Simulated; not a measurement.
Data:

GdN:
```yaml
crystal:
  lattice:
    - [0.00000, 2.48691, 2.48691]
    - [2.48691, 0.00000, 2.48691]
    - [2.48691, 2.48691, 0.00000]
  atoms:
    - { symbol: Gd, position: [0.00000, 0.00000, 0.00000] }
    - { symbol: N, position: [0.50000, 0.50000, 0.50000] }
```
The run is spin-polarised.

This is the r²SCAN-relaxed structure.

Problem. All from DFT-r²SCAN with PAW potentials, unless another level is named. Give the Bader charges.

Solution. Gd +1.84, N -1.84 e.

Space group Fm-3m (rock salt). The cell was relaxed with r²SCAN under the symmetry of its start. The final state is ferromagnetic, chosen from 3 collinear starts compared on coarse meshes (ties went to the first, and starts can fall back to one state), not a proven ground state. The 4f shell is in the valence, and the state reached may lie above the lowest one. Other orbital occupations within this spin state were not tried. No Hubbard U is applied. Scalar-relativistic: spin–orbit coupling is off unless named, which matters more the heavier the elements.

Potentials: the later of the program's two PAW sets.
